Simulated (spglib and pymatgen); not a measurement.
HgS: a form to analyse

HgS: trigonal, a = 4.4307 Å, b = 4.4307 Å, c = 9.7456 Å, α = 90.00°, β = 90.00°, γ = 120.00°.

Q: Give the spacings of the planes (0 -1 2) and (331) and the angle between them.

A: d(0 -1 2) = 3.015 Å, d(331) = 0.736 Å, angle between normals 129.2°; both lie in the zone [-7 6 3].

Q: Compute d for (-1 3 1) and (2 3 -1) and their interplanar angle.

A: d(-1 3 1) = 1.434 Å, d(2 3 -1) = 0.877 Å, angle between normals 44.5°; both lie in the zone [-6 1 -9].

Q: Give the spacings of the planes (3 -1 -2) and (130) and the angle between them.

A: d(3 -1 -2) = 1.390 Å, d(130) = 1.064 Å, angle between normals 66.3°; both lie in the zone [3 -1 5].

Structure: Materials Project mp-9252, relaxed with DFT. (spglib and pymatgen; tolerance 0.01 Å.)
